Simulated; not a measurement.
Li (fcc (Cu type)), relaxed with r²SCAN+D4 (plane waves, PAW): a = 4.369 Å, b = 4.369 Å, c = 4.369 Å, α = 90.00°, β = 90.00°, γ = 90.00°.

**Question.** The same phase is relaxed and computed with LDA in the same code. What is the cell now?

**Answer.** a = b = c = 4.234 Å, α = β = γ = 90.00°.

Not the usual ambient phase: Li, fcc (Cu type). All cells were relaxed under the symmetry of their starts (and spin orders); stability against distortions was not tested throughout.

Potentials: the earlier of the program's two PAW sets. The files were generated under PBE; for other functionals the program regenerates the frozen cores, and for LDA and PBEsol the local potential too.

The program is a plane-wave DFT code.
